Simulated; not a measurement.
Here is the system:

SnTe:
```cif
data_Sn4Te4
_chemical_formula_sum 'Sn4 Te4'
_space_group_name_H-M_alt 'Fm-3m'
_space_group_IT_number 225
_space_group_name_Hall '-F 4 2 3'
_cell_length_a 6.40944
_cell_length_b 6.40944
_cell_length_c 6.40944
_cell_angle_alpha 90.000
_cell_angle_beta 90.000
_cell_angle_gamma 90.000
loop_
_atom_site_label
_atom_site_type_symbol
_atom_site_symmetry_multiplicity
_atom_site_Wyckoff_symbol
_atom_site_fract_x
_atom_site_fract_y
_atom_site_fract_z
_atom_site_occupancy
Sn1 Sn 4 a 0.00000 0.00000 0.00000 1
Te1 Te 4 b 0.50000 0.50000 0.50000 1
```
(The calculation used a cell of 2 atoms; values per cell refer to that cell.)

This is the PBE-relaxed structure.

Question: All from the unnamed program at the PBE level (PAW), unless another level is named. Predict the Bader charges.

Answer: Sn +0.66, Te -0.66 e.

Symmetry was held in the PBE relaxation. At this level, on an 8×8×8 k-mesh, the phase is dynamically unstable (imaginary phonons). Spin–orbit coupling is left out wherever it is not named.

Potentials: the later of the program's two PAW sets.
